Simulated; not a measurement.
EuGa2 in space group P6/mmm (No. 191; Eu on 1a, Ga on 2d) at seven volumes, r²SCAN in a plane-wave PAW code, shape and atoms relaxed at each. One row is withheld.

```csv
V (Å³/atom),P (GPa)
21.629,5.43
22.342,3.42
23.055,1.59
23.768,0.00
24.481,-1.36
25.194,-2.52
25.907,?
```

**Question.** Fit the shown pressures and predict the withheld one.

**Answer.** P = (3/2)B₀(x^(7/2) − x^(5/2))[1 + (3/4)(B′ − 4)(x − 1)] with x = (V₀/V)^(2/3). Least squares on the six rows gives V₀ = 23.779 Å³/atom, B₀ = 48.6 GPa, B′ = 3.54. At V = 25.907, x = 0.9445 and P = -3.58 GPa. The run itself gave -3.52 GPa.

The workflow started from a Materials Project entry (that database holds measured and hypothetical structures alike); the Crystallography Open Database files this formula in space group No. 191, but the cells were not matched. Whether it is the stable phase at ambient conditions was not checked. Symmetry was held in the r²SCAN relaxation; its stability against distortions is not shown here. The state used is ferromagnetic, which is not the lowest of the 4 collinear orders compared on coarse meshes: an antiferromagnetic one (doubled cell, q = (1 1 0)/2) came out slightly lower, at -5454.2231 against -5454.2223 eV/atom, close enough to count as a tie. The 4f shell is in the valence, and the state reached may lie above the lowest one. Other orbital occupations within this spin state were not tried. No Hubbard U is applied. Spin–orbit coupling is left out wherever it is not named.

Potentials: the later of the program's two PAW sets.
